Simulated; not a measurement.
Input file for the program:

Input:
```yaml
crystal:
  lattice:
    - [1.5927039991, 0.9195480826, 6.4915518796]
    - [-1.5927039991, 0.9195480826, 6.4915518796]
    - [0.0, -1.8390961653, 6.4915518796]
  atoms:
    - { symbol: Mo, position: [0.0002210474, 0.0002210474, 0.0002210474] }
    - { symbol: S, position: [0.5871830175, 0.5871830175, 0.5871830175] }
    - { symbol: S, position: [0.7465759351, 0.7465759351, 0.7465759351] }
kpoints:
  mp_grid: { grid: [10, 10, 10] }
hamiltonian:
  xc: r2scan
  pseudopotentials: { kind: paw }
scf:
  occupations: { method: gaussian, width: 0.01 }
relax:
  f_tol: 0.01
  max_steps: 60
  cell: { stress_tol: 0.015 }
output: { eigenvalues: true }
```

Output (shortened):

```
basis.fft_grid_basis auto: the FFT boxes are laid along the combinations [[1, 0, -1], [0, 1, -1], [0, 0, 1]] of the cell's own vectors, 3.185, 3.185 and 6.747 …
Pseudopotential: Mo, paw, valence charge 14
Pseudopotential: S, paw, valence charge 6
Functional definition: r2SCAN
Crystal: 3 atoms, lattice volume = 57.044 Å³
Basis set: ecut = 500 eV, 1427 PW (Γ), FFT grids on a1−a3, a2−a3, a3, exchange–correlation on 96×96×200 points (64 copies of the dense FFT grid, shifted against one another)
Bands: 17, of which v1, the nominal top of the filled ones, is band 13 counted from 1 (12 counted from 0)
Symmetry: 6 space group operations
Space group: R3m (ITA 160), of the structure as read, at distance tolerance 3.8e-5 Å
k-points: 116 of 1000 (time reversal used)
SCF iter   1: F=—  HF=-6782.114997 eV  |F-HF|=—  |Δ(HF+E_count)|=         —  Δρ=9.58e-3  dr2=5.86e-2  dr2_τ=5.04e-2  ethr=1.77e-3  ⟨swp⟩=6.1  Hψ=11152  notcnv=0
preconditioner: auto → none
SCF iter   2: F=—  HF=-6782.186675 eV  |F-HF|=—  |Δ(HF+E_count)|=   7.17e-2  Δρ=1.13e-2  dr2=2.07e-1  dr2_τ=1.34e-2  ethr=2.26e-4  ⟨swp⟩=3.3  Hψ=5042  notcnv=0  recentre
SCF iter   3: F=—  HF=-6782.156913 eV  |F-HF|=—  |Δ(HF+E_count)|=   2.98e-2  Δρ=5.71e-3  dr2=1.19e-2  dr2_τ=4.61e-4  ethr=2.26e-4  ⟨swp⟩=3.0  Hψ=3493  notcnv=0
SCF iter   4: F=—  HF=-6782.160042 eV  |F-HF|=—  |Δ(HF+E_count)|=   3.13e-3  Δρ=1.19e-3  dr2=3.28e-4  dr2_τ=5.68e-5  ethr=4.58e-5  ⟨swp⟩=2.3  Hψ=3699  notcnv=0
SCF iter   5: F=—  HF=-6782.160375 eV  |F-HF|=—  |Δ(HF+E_count)|=   3.33e-4  Δρ=3.28e-4  dr2=1.08e-4  dr2_τ=7.32e-6  ethr=1.26e-6  ⟨swp⟩=2.3  Hψ=3724  notcnv=0
SCF iter   6: F=—  HF=-6782.160373 eV  |F-HF|=—  |Δ(HF+E_count)|=   1.70e-6  Δρ=1.72e-4  dr2=1.52e-5  dr2_τ=1.25e-6  ethr=4.16e-7  ⟨swp⟩=2.1  Hψ=2669  notcnv=0
SCF iter   7: F=—  HF=-6782.160377 eV  |F-HF|=—  |Δ(HF+E_count)|=   3.77e-6  Δρ=8.42e-5  dr2=1.49e-6  dr2_τ=1.34e-7  ethr=5.84e-8  ⟨swp⟩=2.4  Hψ=2848  notcnv=0
SCF iter   8: F=-6782.160379 eV  HF=-6782.160379 eV  |F-HF|=9.81e-8  |Δ(HF+E_count)|=   2.44e-6  Δρ=1.45e-5  dr2=4.74e-8  dr2_τ=6.06e-9  ethr=3.85e-10  ⟨swp⟩=4.1  Hψ=9615  notcnv=0
SCF 1 converged in 8 iterations: F = -6782.160379 eV  dr2 = 4.74e-8
relax step   1: F+E_penalty+E_count = -6782.16037948 eV  Δ(F+E_penalty+E_count) = +0.000e0 eV  max|allowed force component| = 1.055e-3 eV/Å  Δτ_max = 0.0000 Å  P = +0.002 GPa  Ω = 57.044 Å³  (8 SCF iters, dr2 threshold 1.00e-7 eV, accepted)
Crystal: 3 atoms, lattice volume = 57.055 Å³
iter 1 solved again at ethr=1.53e-8 eV; its pass at ethr=3.10e-3 eV (dr2=3.99e-6 eV) is discarded
SCF iter   1: F=—  HF=-6782.160371 eV  |F-HF|=—  |Δ(HF+E_count)|=         —  Δρ=6.19e-5  dr2=3.60e-6  dr2_τ=7.20e-6  ethr=1.53e-8  ⟨swp⟩=3.5  Hψ=12963  notcnv=0
preconditioner: auto → none
SCF iter   2: F=—  HF=-6782.160381 eV  |F-HF|=—  |Δ(HF+E_count)|=   9.21e-6  Δρ=8.00e-5  dr2=1.04e-5  dr2_τ=6.48e-7  ethr=1.39e-8  ⟨swp⟩=2.0  Hψ=3258  notcnv=0  recentre
SCF iter   3: F=—  HF=-6782.160380 eV  |F-HF|=—  |Δ(HF+E_count)|=   1.92e-7  Δρ=2.92e-5  dr2=4.17e-7  dr2_τ=2.44e-8  ethr=1.39e-8  ⟨swp⟩=2.0  Hψ=2749  notcnv=0
SCF iter   4: F=—  HF=-6782.160380 eV  |F-HF|=—  |Δ(HF+E_count)|=   8.21e-7  Δρ=1.01e-5  dr2=3.03e-8  dr2_τ=6.27e-9  ethr=1.61e-9  ⟨swp⟩=2.7  Hψ=2755  notcnv=0
SCF iter   5: F=-6782.160380 eV  HF=-6782.160380 eV  |F-HF|=3.55e-10  |Δ(HF+E_count)|=   2.07e-8  Δρ=2.13e-6  dr2=2.01e-9  dr2_τ=1.69e-10  ethr=9.03e-12  ⟨swp⟩=3.9  Hψ=8734  notcnv=0
SCF 2 converged in 5 iterations: F = -6782.160380 eV  dr2 = 2.01e-9
relax step   2: F+E_penalty+E_count = -6782.16037968 eV  Δ(F+E_penalty+E_count) = -2.033e-7 eV  max|allowed force component| = 2.503e-3 eV/Å  Δτ_max = 0.0004 Å  P = +0.011 GPa  Ω = 57.055 Å³  energy of the carried Pulay correction = -2.181e-6 eV  (5 SCF …
Crystal: 3 atoms, lattice volume = 57.089 Å³
iter 1 solved again at ethr=1.16e-8 eV; its pass at ethr=3.10e-3 eV (dr2=3.01e-6 eV) is discarded
SCF iter   1: F=—  HF=-6782.160361 eV  |F-HF|=—  |Δ(HF+E_count)|=         —  Δρ=6.76e-5  dr2=2.55e-6  dr2_τ=1.13e-5  ethr=1.16e-8  ⟨swp⟩=3.1  Hψ=12495  notcnv=0
preconditioner: auto → none
SCF iter   2: F=—  HF=-6782.160375 eV  |F-HF|=—  |Δ(HF+E_count)|=   1.32e-5  Δρ=4.03e-5  dr2=1.26e-6  dr2_τ=2.33e-8  ethr=9.80e-9  ⟨swp⟩=2.0  Hψ=3480  notcnv=0
SCF iter   3: F=—  HF=-6782.160375 eV  |F-HF|=—  |Δ(HF+E_count)|=   4.32e-7  Δρ=4.46e-5  dr2=3.04e-6  dr2_τ=1.92e-7  ethr=4.86e-9  ⟨swp⟩=2.0  Hψ=2778  notcnv=0  recentre
SCF iter   4: F=—  HF=-6782.160375 eV  |F-HF|=—  |Δ(HF+E_count)|=   4.22e-7  Δρ=1.55e-5  dr2=9.88e-8  dr2_τ=1.14e-8  ethr=4.86e-9  ⟨swp⟩=2.0  Hψ=2671  notcnv=0
SCF iter   5: F=—  HF=-6782.160375 eV  |F-HF|=—  |Δ(HF+E_count)|=   2.60e-8  Δρ=2.30e-6  dr2=3.55e-9  dr2_τ=2.41e-10  ethr=3.80e-10  ⟨swp⟩=2.4  Hψ=3235  notcnv=0
SCF iter   6: F=—  HF=-6782.160375 eV  |F-HF|=—  |Δ(HF+E_count)|=  2.76e-10  Δρ=1.46e-6  dr2=2.16e-9  dr2_τ=1.06e-10  ethr=3.87e-12  ⟨swp⟩=5.1  Hψ=7606  notcnv=0
SCF iter   7: F=-6782.160375 eV  HF=-6782.160375 eV  |F-HF|=2.73e-11  |Δ(HF+E_count)|=  2.28e-10  Δρ=3.66e-7  dr2=3.39e-11  dr2_τ=1.06e-11  ethr=3.87e-12  ⟨swp⟩=3.3  Hψ=7790  notcnv=0
SCF 3 converged in 7 iterations: F = -6782.160375 eV  dr2 = 3.39e-11
relax step   3: F+E_penalty+E_count = -6782.16037478 eV  Δ(F+E_penalty+E_count) = +4.903e-6 eV  max|allowed force component| = 6.028e-4 eV/Å  Δτ_max = 0.0009 Å  P = +0.002 GPa  Ω = 57.089 Å³  energy of the carried Pulay correction = -9.747e-6 eV  (7 SCF …
Crystal: 3 atoms, lattice volume = 57.089 Å³
iter 1 solved again at ethr=3.37e-7 eV; its pass at ethr=3.10e-3 eV (dr2=8.77e-5 eV) is discarded
SCF iter   1: F=—  HF=-6782.160383 eV  |F-HF|=—  |Δ(HF+E_count)|=         —  Δρ=1.65e-5  dr2=3.57e-9  dr2_τ=3.57e-9  ethr=3.37e-7  ⟨swp⟩=3.4  Hψ=17370  notcnv=0
preconditioner: auto → none
SCF iter   2: F=—  HF=-6782.160384 eV  |F-HF|=—  |Δ(HF+E_count)|=   1.47e-6  Δρ=8.31e-6  dr2=3.25e-9  dr2_τ=1.41e-8  ethr=1.37e-11  ⟨swp⟩=3.7  Hψ=4948  notcnv=0
SCF iter   3: F=—  HF=-6782.160384 eV  |F-HF|=—  |Δ(HF+E_count)|=   2.14e-7  Δρ=4.97e-6  dr2=6.83e-9  dr2_τ=4.50e-9  ethr=1.25e-11  ⟨swp⟩=2.0  Hψ=2784  notcnv=0
SCF iter   4: F=—  HF=-6782.160385 eV  |F-HF|=—  |Δ(HF+E_count)|=   8.01e-8  Δρ=1.85e-6  dr2=9.17e-11  dr2_τ=7.19e-10  ethr=1.25e-11  ⟨swp⟩=2.0  Hψ=2729  notcnv=0
SCF iter   5: F=—  HF=-6782.160385 eV  |F-HF|=—  |Δ(HF+E_count)|=   1.52e-8  Δρ=2.63e-7  dr2=9.79e-12  dr2_τ=1.22e-11  ethr=1.00e-12  ⟨swp⟩=2.0  Hψ=2862  notcnv=0
SCF iter   6: F=—  HF=-6782.160385 eV  |F-HF|=—  |Δ(HF+E_count)|=  2.09e-10  Δρ=8.07e-8  dr2=8.79e-12  dr2_τ=7.34e-13  ethr=1.00e-12  ⟨swp⟩=6.2  Hψ=9138  notcnv=0
SCF iter   7: F=-6782.160385 eV  HF=-6782.160385 eV  |F-HF|=0.00e0  |Δ(HF+E_count)|=  1.82e-12  Δρ=3.83e-8  dr2=7.59e-13  dr2_τ=3.92e-13  ethr=1.00e-12  ⟨swp⟩=5.0  Hψ=8749  notcnv=0
SCF 4 converged in 7 iterations: F = -6782.160385 eV  dr2 = 7.59e-13
relax step   4: F+E_penalty+E_count = -6782.16038456 eV  Δ(F+E_penalty+E_count) = -9.782e-6 eV  max|allowed force component| = 6.072e-4 eV/Å  Δτ_max = 0.0000 Å  P = +0.002 GPa  Ω = 57.089 Å³  stress off target by 3.60e-3 GPa  SCF on the basis re-selected at …
basis re-selected at this cell: Δ(F+E_penalty+E_count) = -9.782e-6 eV, ΔP = +0.000 GPa vs the last step
the relaxation is at rest under the 6 symmetry operations that the run kept from its start: a minimum is not shown …
SCF converged after 7 iterations
Free energy (F): -6782.160385 eV
Harris-Foulkes:  -6782.160385 eV  (|F-HF|=0.00e0)
Internal energy: -6782.160385 eV  (E = F + TS)
E sigma→0 (E₀):  -6782.160385 eV
Fermi energy:    10.301278 eV
--- Per-component energies (eV) ---
  E_band       = -201.457680
  E_kinetic    = 654.187945
  E_local      = -2214.096332  (includes V_loc(G=0)·N_el)
  E_nonlocal   = 198.408346
  E_hartree    = 867.035956
  E_xc         = -362.385174
  E_vxc        = -445.705471  (∫ρ·V_xc dr)
  E_paw        = -4435.804056  (= ΣΔE_a)
  E_vpaw       = -154.106942  (= ΣTr[D̂ρ^β])
  E_aug_tail   = 0.000009  (compensation charges beyond the density's cutoff)
  E_vtau       = 25.782872  (kinetic-family band-sum trace: ∫τ·v_τ [+ j·A + Jᵃ·Aᵃ] dr)
  E_ewald      = -1489.066342
  E_core_change = -0.440737  (= ΣΔE_core)
  E_smearing   =  0.000000  (= −TS)
  E_closure    = 0.000000  (closes the sum)
  Σ components = -6782.160385   (vs F -6782.160385, Δ=0.00e0)
  [band-id]    e_kinetic+e_local+e_nonlocal+2·e_hartree+e_vxc+e_vpaw+e_augmentation_tail+e_vtau = -201.457660   (vs E_band -201.457680, Δ=2.00e-5)
--- Forces (eV/Å), atoms counted from 1 ---
  atom   1  Mo     0.00000000     0.00000000    -0.00002867
  atom   2  S      0.00000000     0.00000000     0.00060739
  atom   3  S      0.00000000     0.00000000    -0.00057826
  max |Σ_I F_I| component: 4.61e-7 eV/Å
--- Stress (GPa, compression-positive) ---
        0.003604       0.000000       0.000000
        0.000000       0.003604       0.000000
        0.000000       0.000000       0.000251
  P = ⅓ Tr σ = 0.0025 GPa (0.025 kbar)
--- Band table (eV; the first three rows and the last of 116) ---
  k-point 0: bands = ["-53.7461", "-27.1412", "-26.9336", "-26.9336", "-5.7708", "-4.1881", "2.8948", "6.2781", "6.2781", "7.4201", "7.4201", "8.1184", "8.7629", "11.9966", "11.9966", "12.3142", "12.3142"]
  k-point 1: bands = ["-53.7422", "-27.1334", "-26.9723", "-26.9424", "-5.6165", "-4.1356", "3.0724", "5.9576", "6.4366", "6.8205", "7.1836", "8.3757", "8.7725", "11.8613", "11.9170", "12.1456", "12.2570"]
  k-point 2: bands = ["-53.7320", "-27.1130", "-27.0726", "-26.9652", "-5.1884", "-3.9905", "3.4831", "5.2939", "5.9266", "6.6692", "6.8642", "8.2252", "8.5513", "11.2675", "11.7997", "12.1783", "12.7821"]
  k-point 115: bands = ["-53.7461", "-27.1413", "-26.9336", "-26.9336", "-5.6407", "-4.4123", "3.5513", "6.2709", "6.2709", "6.4925", "7.4340", "7.4340", "9.6638", "12.0438", "12.0438", "12.2474", "12.2474"]
--- Relaxed structure (3 steps of the walk, 3 accepted, 1 SCFs on fresh bases) ---
  F+E_penalty+E_count = -6782.16038456 eV   max|allowed force component| = 6.072e-4 eV/Å   (the final SCF, on the basis selected at the relaxed cell)
  cell:  # Å, volume = 57.0886 Å³
    - [1.5925531761017746, 0.9194610049044698, 6.4978677445676425]
    - [-1.5925531761017746, 0.9194610049044698, 6.4978677445676425]
    - [0.0, -1.8389220098589887, 6.497867744560561]
  atoms:
    - { symbol: Mo, position: [0.0002208111268989413, 0.0002208111268989413, 0.0002208111268989413] }
    - { symbol: S, position: [0.5872495880259541, 0.5872495880259541, 0.5872495880259541] }
    - { symbol: S, position: [0.7465096008471469, 0.7465096008471469, 0.746509600847147] }
```

Cost: roughly 100 core-seconds on shared cores.

Symmetry was held in the r²SCAN relaxation. No spin polarisation was allowed. A crystal of weakly bound layers computed without a dispersion correction: the cell and the soft elastic constants depend strongly on that. Scalar-relativistic: spin–orbit coupling is off unless named, which matters more the heavier the elements.

Potentials: the later of the program's two PAW sets.

The program is a plane-wave DFT code.
